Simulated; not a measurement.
ZrS$_{2}$ (CdI2 type)

```yaml
crystal:
  lattice:
    - [3.63477, 0.00000, 0.00000]
    - [-1.81739, 3.14780, 0.00000]
    - [0.00000, 0.00000, 5.72022]
  atoms:
    - { symbol: Zr, position: [0.00000, 0.00000, 0.00000] }
    - { symbol: S, position: [0.33333, 0.66667, 0.25532] }
    - { symbol: S, position: [0.66667, 0.33333, 0.74468] }
```

In each cell atom 1 (Zr, nearest neighbour S at 2.557 Å; its periodic images, 3.6 Å or more away, move with it) moves by s·(0.707, 0.707, 0.000) (along Cartesian [110]), the rest being held.

Level of theory: PBE-D3(BJ) (plane waves to 420 eV, PAW, scalar-relativistic). k mesh 8×8×5 (Γ-centred), Fermi-Dirac smearing 0.05 eV. F⊥ is the part of the force across the line. ZrS2 is run without spin polarisation. ZrS2 was relaxed with its symmetry unable to fall.

```json
[
 {"s (Å)": "-0.260", "|F⊥| (eV/Å)": "0.189"},
 {"s (Å)": "-0.208", "|F⊥| (eV/Å)": "0.099"},
 {"s (Å)": "-0.156", "|F⊥| (eV/Å)": "…"},
 {"s (Å)": "-0.104", "|F⊥| (eV/Å)": "…"},
 {"s (Å)": "-0.052", "|F⊥| (eV/Å)": "0.002"},
 {"s (Å)": "0.000", "|F⊥| (eV/Å)": "0.000"},
 {"s (Å)": "0.052", "|F⊥| (eV/Å)": "0.002"},
 {"s (Å)": "0.104", "|F⊥| (eV/Å)": "…"},
 {"s (Å)": "0.156", "|F⊥| (eV/Å)": "…"},
 {"s (Å)": "0.208", "|F⊥| (eV/Å)": "0.099"},
 {"s (Å)": "0.260", "|F⊥| (eV/Å)": "0.189"}
]
```

Fill in the missing entries.


- -0.156, |F⊥| (eV/Å): 0.043
- -0.104, |F⊥| (eV/Å): 0.013
- 0.104, |F⊥| (eV/Å): 0.013
- 0.156, |F⊥| (eV/Å): 0.043

(A displaced cell: forces are minus the slopes of the energy, force constants its curvatures, and phonons follow from these.)
